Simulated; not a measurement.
Relaxed candidate structures of AlIr:

**A**
```
CELL_PARAMETERS angstrom
      2.98907     0.00000     0.00000
      0.00000     2.98907     0.00000
      0.00000     0.00000     2.98907
ATOMIC_POSITIONS crystal
  Ir 0.50000 0.50000 0.50000
  Al 0.00000 0.00000 0.00000
```

**B**
```
AlIr
1.0
   -1.44077     2.08387     2.51367
    1.44077    -2.08387     2.51367
    1.44077     2.08387    -2.51367
Ir Al
1 1
Cartesian
  1.44077   0.00000   0.00000
  0.00000   2.08387   0.00000
```

**C**
```xyz
8
Lattice="4.1210 0.0000 0.0000 -2.0605 3.5689 0.0000 0.0000 0.0000 8.2015" Properties=species:S:1:pos:R:3 pbc="T T T"
Al     0.0000     2.3793     6.1511
Al     2.0605     1.1896     2.0504
Al     0.0000     0.0000     0.0000
Al     0.0000     0.0000     4.1007
Ir     0.0000     2.3793     3.3145
Ir     2.0605     1.1896     7.4152
Ir     2.0605     1.1896     4.8870
Ir     0.0000     2.3793     0.7863
```

**D**
```
CELL_PARAMETERS angstrom
      1.40254    -4.78787     0.00000
      1.40254     4.78787     0.00000
      0.00000     0.00000     4.13803
ATOMIC_POSITIONS crystal
  Al 0.91490 0.08510 0.75000
  Al 0.08510 0.91490 0.25000
  Ir 0.65272 0.34728 0.75000
  Ir 0.34728 0.65272 0.25000
```

**E**
```
AlIr
1.0
    1.45083    -2.39955     0.00000
    1.45083     2.39955     0.00000
    0.00000     0.00000     4.07478
Al Ir
1 1
Direct
  0.00000   0.00000   0.00000
  0.50000   0.50000   0.50000
```

Problem. Put the candidates in order of energy per atom, lowest first, for PBEsol (plane waves to 420 eV, PAW, scalar-relativistic).

Solution. A (reference, the lowest among the structures calculated here), D (+0.32 eV/atom), C (+0.44 eV/atom), E (+0.48 eV/atom), B (+0.75 eV/atom)

Probably no minimum, since a slightly shaken restart fell lower: Immm, oI4 (by 0.75 eV/atom, to Pm-3m); Cmcm, oS8 (by 0.32 eV/atom, to Pm-3m). 1 run with a doubtful electronic state, a coarser numerical grid, an end not at rest or a source that can't be used is left out. Each run could gain symmetry but not lose that of its start, so entries can be saddle points. All of these are generated cells (placed on structure types, drawn at random, substituted or restacked) that were not matched to a known phase here. The real structure of this composition may not be among these, and whether this composition forms is not checked here. Energies are at zero temperature and pressure, without zero-point motion. No spin polarisation in the result.
